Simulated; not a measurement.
A starting guess for Ag:

```
CELL_PARAMETERS angstrom
      5.18302     0.00000     0.00000
     -2.59151     4.48863     0.00000
      0.00000     0.00000     5.14514
ATOMIC_POSITIONS crystal
  Ag 0.00000 0.00000 0.26033
  Ag 0.00000 0.00000 0.73967
  Ag 0.33333 0.66667 0.50000
  Ag 0.66667 0.33333 0.50000
  Ag 0.00000 0.50000 0.00000
  Ag 0.50000 0.00000 0.00000
  Ag 0.50000 0.50000 0.00000
```

Problem. What pressure and largest force component does the unnamed program at the PBE level (PAW) find here?

Solution. 10.7 GPa and 0.86 eV/Å.

Problem. Cell and atoms are relaxed under the start's symmetry. What changes?

Solution. The volume grows by 10.5 % and the energy changes by -58 meV/atom; space group P6/mmm. Structure at the end of this first relaxation, on a coarse k-mesh:
```
CELL_PARAMETERS angstrom
      5.38264     0.00000     0.00000
     -2.69132     4.66150     0.00000
      0.00000     0.00000     5.27104
ATOMIC_POSITIONS crystal
  Ag 0.00000 0.00000 0.25278
  Ag 0.00000 0.00000 0.74722
  Ag 0.33333 0.66667 0.50000
  Ag 0.66667 0.33333 0.50000
  Ag 0.00000 0.50000 0.00000
  Ag 0.50000 0.00000 0.00000
  Ag 0.50000 0.50000 0.00000
```

The start of the workflow was typed in or built on a structure type; neither database checked (COD, Materials Project) lists it. It is not the phase usual at ambient conditions (space group No. 225). The PBE relaxation kept the symmetry of its start; its stability against distortions is not shown here. No spin polarisation was allowed.

Potentials: the earlier of the program's two PAW sets.
